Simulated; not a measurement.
Relaxed CaTiO3 (cubic perovskite):

```
CaTiO3
1.0
    7.60726     0.00000     0.00000
    3.80363     3.80363     0.00000
    3.80363     0.00000     3.80363
Ca Ti O
2 2 6
Direct
  0.00000   0.00000   0.00000
  0.50000   0.00000   0.00000
  0.75000   0.50000   0.50000
  0.25000   0.50000   0.50000
  0.50000   0.50000   0.50000
  0.00000   0.50000   0.50000
  0.00000   0.50000   0.00000
  0.50000   0.50000   0.00000
  0.00000   0.00000   0.50000
  0.50000   0.00000   0.50000
```

A phonon eigenvector at R = (0.5, 0.5, 0.5) is frozen into this cell: atom i moves by Q times the vector below, so Q is the largest atomic displacement, in Å. The cell is held. It is one choice among 3 degenerate patterns. (q is in reciprocal vectors of the primitive cell; the cell shown is doubled to hold the pattern.)

```json
[
 {"atom": "Ti3", "x": "0.000", "y": "0.000", "z": "-1.000"},
 {"atom": "Ti4", "x": "0.000", "y": "0.000", "z": "1.000"}
]
```

Atoms not listed stay in place.

These are LDA (plane waves to 420 eV, PAW, scalar-relativistic) values and carry that method's errors. k mesh 9×9×9 (Γ-centred), Fermi-Dirac smearing 0.05 eV. E stands for the smeared free energy. Left out: 4 of 13 points, with atoms too close for the PAW data. CaTiO3 is run without spin polarisation. CaTiO3 was relaxed with its symmetry unable to fall. This is a high-temperature form of CaTiO3. ΔE is measured from the undisplaced structure.

```csv
Q (Å),ΔE (meV/cell)
-0.1867,1376
-0.1400,752
-0.0933,withheld
-0.0467,81
0.0000,0
0.0467,81
0.0933,withheld
0.1400,752
0.1867,1376
```

Problem. Fit an even polynomial form (powers 2, 4) to the given rows and predict ΔE at Q = -0.0933.

Solution. Least squares on the 7 given rows: ΔE = (36950)·Q² + (72570)·Q⁴, in meV/cell with Q in Å; root-mean-square residual 0.1 meV/cell. At -0.0933 the fit gives 327 meV/cell; the calculation gives 327 meV/cell, the same to the digits shown. The quadratic term alone would give 322 meV/cell.

(A displaced cell: forces are minus the slopes of the energy, force constants its curvatures, and phonons follow from these.)
